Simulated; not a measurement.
Given:

Cu₃Sb:
```cif
data_Cu3Sb
_chemical_formula_sum 'Sb1 Cu3'
_space_group_name_H-M_alt 'P6/mmm'
_space_group_IT_number 191
_space_group_name_Hall '-P 6 2'
_cell_length_a 4.44688
_cell_length_b 4.44688
_cell_length_c 4.85647
_cell_angle_alpha 90.000
_cell_angle_beta 90.000
_cell_angle_gamma 120.000
loop_
_atom_site_label
_atom_site_type_symbol
_atom_site_symmetry_multiplicity
_atom_site_Wyckoff_symbol
_atom_site_fract_x
_atom_site_fract_y
_atom_site_fract_z
_atom_site_occupancy
Sb1 Sb 1 a 0.00000 0.00000 0.00000 1
Cu1 Cu 1 b 0.00000 0.00000 0.50000 1
Cu2 Cu 2 c 0.33333 0.66667 0.00000 1
```

This is the PBEsol-relaxed structure.

### Question
All from the unnamed program at the PBEsol level (PAW), unless another level is named. Predict the bulk modulus (Birch–Murnaghan fit).

### Answer
69.2 GPa.

### Question
Next, the highest zone-centre frequency?

### Answer
292 cm^-1.

The start of the workflow was typed in or built on a structure type; neither database checked (COD, Materials Project) lists it. Its standing as an ambient phase is unchecked. The cell was relaxed with PBEsol under the symmetry of its start. At this level the phase is dynamically unstable (imaginary phonons). The run is not spin-polarised. Its formation energy is positive at this level, so the cell may be metastable or incomplete. As this level gives no gap, phonon frequencies hold no LO–TO term and depend on the k-mesh and smearing (Fermi–Dirac, 0.1 eV here). Scalar-relativistic: spin–orbit coupling is off unless named, which matters more the heavier the elements.

Potentials: the earlier of the program's two PAW sets. The files were generated under PBE; for other functionals the program regenerates the frozen cores, and for LDA and PBEsol the local potential too.
